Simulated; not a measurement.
AlAs (zinc blende)

```xyz
2
Lattice="0.0000 2.8390 2.8390 2.8390 0.0000 2.8390 2.8390 2.8390 0.0000" Properties=species:S:1:pos:R:3 pbc="T T T"
As     4.2585     4.2585     4.2585
Al     0.0000     0.0000     0.0000
```

The slice is a {110} plane (indices of the conventional cell) through the point (0.000, 0.000, 0.000) (fractional), spanned by u = [100] and v = [1 -1 -1] in vectors of this cell: u (4.01 Å) and v (5.68 Å, at 90° to u). It covers one period; positions are fractions (u, v).

Calculation: r2SCAN (plane waves to 500 eV, PAW, scalar-relativistic). k mesh 10×10×10. Near the nuclei the fields are pseudised (PAW); where an atom keeps semicore shells as valence, they peak there. AlAs was relaxed with its symmetry unable to fall.

Three fields on this plane, each scaled to ten steps between its own extremes (0 low, 9 high; the total valence density on a logarithmic scale, the potential cut 8 eV below its top; x marks points blanked near nuclei; v = 0 in the bottom row):

Map A
```
|xxxxx86432223468xxxx|
|xxxxx86533233568xxxx|
|xxxx9865433345689xxx|
|xxx887654333456788xx|
|66676654433344566766|
|44444444433344444444|
|22333333333333333332|
|11122233333333322211|
|00111223333333221110|
|00001122333332211000|
|00001112233322111000|
|00000112222222110000|
|00000011222221100000|
|00000011122211100000|
|00000011222221100000|
|00000122334332210000|
|00001234xxxxx4321000|
|0000135xxxxxxx531000|
|000123xxxxxxxxx32100|
|111124xxxxxxxxx42111|
|222123xxxxxxxxx32122|
|443212xxxxxxxxx21234|
|654311xxxxxxxxx11345|
|xxx3211xxxxxxx1123xx|
|xxxx2112xxxxx2112xxx|
|xxxxx22223432222xxxx|
|xxxxx43222222234xxxx|
|xxxxx65322222356xxxx|
```

Map B
```
|xxxxx02578887520xxxx|
|xxxxx03678887630xxxx|
|xxxx0146888886410xxx|
|xxx003678888876300xx|
|00014578889888754100|
|33456788899988876543|
|66677888999998887766|
|88888899999999988888|
|88999999999999999998|
|99999999998999999999|
|99999999988899999999|
|99999999888889999999|
|99999998888888999999|
|99999988777778899999|
|99999876544456789999|
|99998753000003578999|
|99987520xxxxx0257899|
|9998630xxxxxxx036899|
|888750xxxxxxxxx05788|
|877640xxxxxxxxx04677|
|666530xxxxxxxxx03566|
|334430xxxxxxxxx03443|
|000120xxxxxxxxx02100|
|xxx0000xxxxxxx0000xx|
|xxxx0000xxxxx0000xxx|
|xxxxx02200000220xxxx|
|xxxxx02444444420xxxx|
|xxxxx02567776520xxxx|
```

Map C
```
|xxxxx11111111111xxxx|
|xxxxx11110001111xxxx|
|xxxx1000000000001xxx|
|xxx110000000000011xx|
|22111000000000001112|
|11110000000000000111|
|11100000000000000011|
|11000000000000000001|
|00000000000000000000|
|00000000000000000000|
|00000000000000000000|
|00000000000000000000|
|00000001111111000000|
|00000011222221100000|
|00000122344432210000|
|00001134566654311000|
|00011245xxxxx5421100|
|0001235xxxxxxx532100|
|001235xxxxxxxxx53210|
|111246xxxxxxxxx64211|
|112357xxxxxxxxx75321|
|123468xxxxxxxxx86432|
|223468xxxxxxxxx86432|
|xxx5689xxxxxxx9865xx|
|xxxx6789xxxxx9876xxx|
|xxxxx66666666666xxxx|
|xxxxx44444444444xxxx|
|xxxxx33322222333xxxx|
```

Q: Assign the maps to these fields: density of the lowest conduction band (whole band as if filled, smooth part); density of the highest valence band (whole band, smooth part); electrostatic potential energy of an electron, from the cell's mean.

A: A is the density of the lowest conduction band (whole band as if filled, smooth part); B is the electrostatic potential energy of an electron, from the cell's mean; C is the density of the highest valence band (whole band, smooth part).
